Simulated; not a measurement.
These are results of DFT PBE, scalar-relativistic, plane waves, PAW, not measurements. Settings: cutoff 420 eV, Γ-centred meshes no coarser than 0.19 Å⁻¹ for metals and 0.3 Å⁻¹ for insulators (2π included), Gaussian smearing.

All energies are static (0 K, no zero-point motion). Only the structures computed here compete, so a lower one can exist. The k mesh leaves about 4 meV/atom of noise in metals. No run is spin-polarised.

Task: Which is lower for ScH3, the AlF3 or the Li3N structure, and by how much?

Result: The Li3N structure, by 162 meV/atom. It takes 10.4 Å³/atom against 11.2.

Task: Which is lower for ScH3, the Cu3Au (L1_2) or the BiF3 (D0_3) structure, and by how much?

Result: The BiF3 (D0_3) structure, by 99 meV/atom. It takes 6.7 Å³/atom against 7.2.

Task: Which is lower for ScH3, the AlF3 or the BiF3 (D0_3) structure, and by how much?

Result: The BiF3 (D0_3) structure, by 266 meV/atom. It takes 6.7 Å³/atom against 11.2.

Timing: 6 of the runs behind this (inputs of 2 to 8 atoms) needed 9.1 s to 1.7 min of wall time each (median 20 s), on 1 to 4 threads of AMD EPYC 7R43 (Zen 3) or Intel Xeon 6975P-C (Granite Rapids), where recorded. Some hosts were shared, so the times are rough. The program was a development build.
